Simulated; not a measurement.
## CdTe: computed property card

CdTe:
```
CdTe
1.0
    0.00000     3.04171     3.04171
    3.04171     0.00000     3.04171
    3.04171     3.04171     0.00000
Te Cd
1 1
Direct
  0.00000   0.00000   0.00000
  0.50000   0.50000   0.50000
```

Space group Fm-3m (No. 225), rock salt; conventional cell a = b = c = 6.0834 Å, α = β = γ = 90.00°.

Method: plane-wave PAW r²SCAN. Geometry: relaxed at this level of theory. Other levels are named where they apply.

### Cell and energy

```yaml
volume_per_atom: 28.14 Å³
density: 7.08 g/cm³
Formation energy from the elements (no fitted shifts): -400 meV/atom
```

### Electronic structure

```yaml
electronic_character: metallic (no gap)
Density of states at the Fermi level: 0.37 states/eV per atom (mean over ±0.08 eV)
```

### Mechanics

```yaml
Bulk modulus (Birch–Murnaghan fit): 53.2 GPa
Pressure derivative B′: 4.8
Elastic constants (relaxed ions, GPa): C11 = 91.5, C12 = 33.9, C44 = 20.7
mechanical_stability: stable (all eigenvalues of C positive)
hill_bulk_and_shear_moduli: 53.1 and 23.7 GPa
Young's modulus: 61.8 GPa
Poisson's ratio: 0.31
debye_temperature_from_the_elastic_constants: 200 K
```

This is a known high-pressure phase of the composition, computed here at zero pressure and temperature. The r²SCAN relaxation kept the symmetry of its start; its stability against distortions is not shown here. As this level gives no gap, shear constants depend on the k-mesh and smearing (Fermi–Dirac, 0.1 eV here). The references are the lowest solids computed at this level, not always the standard phases. Spin–orbit coupling is left out wherever it is not named.

Potentials: the later of the program's two PAW sets.
